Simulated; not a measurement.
An input:

Input:
```yaml
crystal:
  lattice:
    - [3.1876558844, 0.0, 0.0]
    - [-1.5938279422, 2.7605909744, 0.0]
    - [0.0, 0.0, 14.849557153]
  atoms:
    - { symbol: W, position: [0.3333333333, 0.6666666667, 0.25] }
    - { symbol: W, position: [0.6666666667, 0.3333333333, 0.75] }
    - { symbol: S, position: [0.3333333333, 0.6666666667, 0.6441982414] }
    - { symbol: S, position: [0.6666666667, 0.3333333333, 0.1441982414] }
    - { symbol: S, position: [0.6666666667, 0.3333333333, 0.3558017586] }
    - { symbol: S, position: [0.3333333333, 0.6666666667, 0.8558017586] }
kpoints:
  mp_grid: { grid: [10, 10, 2] }
  band_path:
    path:
      - [[0.0, 0.0, 0.0], [0.5, 0.0, 0.0], [0.3333333333, 0.3333333333, 0.0], [0.0, 0.0, 0.0], [0.0, 0.0, 0.5], [0.5, 0.0, 0.5], [0.3333333333, 0.3333333333, 0.5], [0.0, 0.0, 0.5]]  # Γ-M-K-Γ-A-L-H-A
      - [[0.5, 0.0, 0.5], [0.5, 0.0, 0.0]]  # L-M
      - [[0.3333333333, 0.3333333333, 0.5], [0.3333333333, 0.3333333333, 0.0]]  # H-K
      - [VBM, CBM]
    npoints: 12
basis: { xc_grid: 2 }
hamiltonian:
  xc: pbe
  pseudopotentials: { kind: paw }
scf:
  n_extra_bands: 12
  convergence: { dr2_threshold: 0.0000000001 }
  occupations: { method: fixed }
checkpoint: { write: static.run }
output:
  forces: true
  stress: true
  eigenvalues: true
  cutoff_correction: 700 eV
  dos:
    e_range: [-15.0, 12.0]
    de: 0.05
    nscf_kmesh: { grid: [15, 15, 3] }
    projected: { site_lists: { cell: [S, W] } }
```

How many symmetry operations and irreducible k-points will the run report?

24 operations, 28 of 200 k-points.

With a cutoff of 420 eV, how many plane waves at Γ?

2581.

It took roughly 50 core-seconds on shared server cores.

Space group P6_3/mmc. The cell was relaxed with PBE under the symmetry of its start. The run is not spin-polarised. The volume lies over 15 % above that of the usual cell of this phase: another minimum, or an error of the functional. A crystal of weakly bound layers computed without a dispersion correction: the cell and the soft elastic constants depend strongly on that. Scalar-relativistic: spin–orbit coupling is off unless named, which matters more the heavier the elements.

Potentials: the later of the program's two PAW sets.

The program is a plane-wave DFT code.
